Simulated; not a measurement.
## C: a form to analyse

The cell below is in an arbitrary setting: basis, origin, orientation and order of atoms are not standard.

```xyz
6
Lattice="-1.2962 2.2450 0.0000 2.5924 0.0000 2.7827 2.5924 0.0000 -2.7827" Properties=species:S:1:pos:R:3 pbc="T T T"
C      2.1791     0.3036    -2.2648
C      2.8272     1.4261     1.4454
C      2.8272     1.4261    -1.3372
C      3.4753     0.3036    -0.4097
C      2.1791     0.3036     0.5179
C      0.8829     0.3036    -0.4097
```

### Question
Reduce this cell to its standard setting and name the space group.

### Answer
Hexagonal, point group 622, Pearson symbol hP3; the primitive cell holds 3 atoms. Sites, in one of the equivalent choices of origin:

Space group P6₂22 (No. 180); a = 2.592 Å, b = 2.592 Å, c = 2.783 Å, α = 90.00°, β = 90.00°, γ = 120.00°

```
atom  site  symmetry       x       y       z
----  ----  --------  ------  ------  ------
C       3c       222  0.5000  0.0000  0.0000
```

Relaxed structure: PBEsol, not spin-polarised, no dispersion term. These elements were put into this structure type; it need not be a real phase. Analysis: spglib and pymatgen, 0.01 Å.
